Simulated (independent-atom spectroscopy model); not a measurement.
# Photoelectron survey of CaMgNi₄

Material: CaMgNi₄, density 5.934 g/cm³ (from a DFT-relaxed cell). Peak areas are calculated for a homogeneous solid (computed cross sections, dipole angular factors, TPP-2M paths, tabulated binding energies of the elements, no chemical shifts). The TPP-2M gap parameter is set to 0, which shortens the paths if the solid is an insulator. At this photon energy non-dipole terms are ignored and TPP-2M is extrapolated. Listed are full shells bound by more than 14 eV, with kinetic energy above 150 eV and area above 1 % of the strongest (a doublet is listed only if both partners pass the cuts on binding and kinetic energy, and then whole if its stronger partner passes 1 %); Auger lines and the 2s levels of N, O and F are left out, and shallow levels are bands in real solids.

Conditions: photon energy 5414.7 eV, 54.7° between source and analyser.

| binding energy (eV) | assignment | relative intensity |
| --- | --- | --- |
| 44.3 | Ca 3s | 1.3 |
| 66.2 | Ni 3p3/2 | 11.0 |
| 68.0 | Ni 3p1/2 | 5.9 |
| 88.6 | Mg 2s | 1.4 |
| 110.8 | Ni 3s | 17.0 |
| 346.2 | Ca 2p3/2 | 3.6 |
| 349.7 | Ca 2p1/2 | 1.9 |
| 438.4 | Ca 2s | 9.6 |
| 852.7 | Ni 2p3/2 | 78.0 |
| 870.0 | Ni 2p1/2 | 41.6 |
| 1008.6 | Ni 2s | 100.0 |
| 1303.0 | Mg 1s | 20.1 |
| 4038.5 | Ca 1s | 52.0 |

**Question.** How do the shares of the listed intensity compare with the atomic fractions?

**Answer.** Ni: 73.8 % of the intensity, 66.7 % of the atoms; Ca: 19.9 % of the intensity, 16.7 % of the atoms; Mg: 6.3 % of the intensity, 16.7 % of the atoms. Subshell cross sections and mean free paths differ from peak to peak.
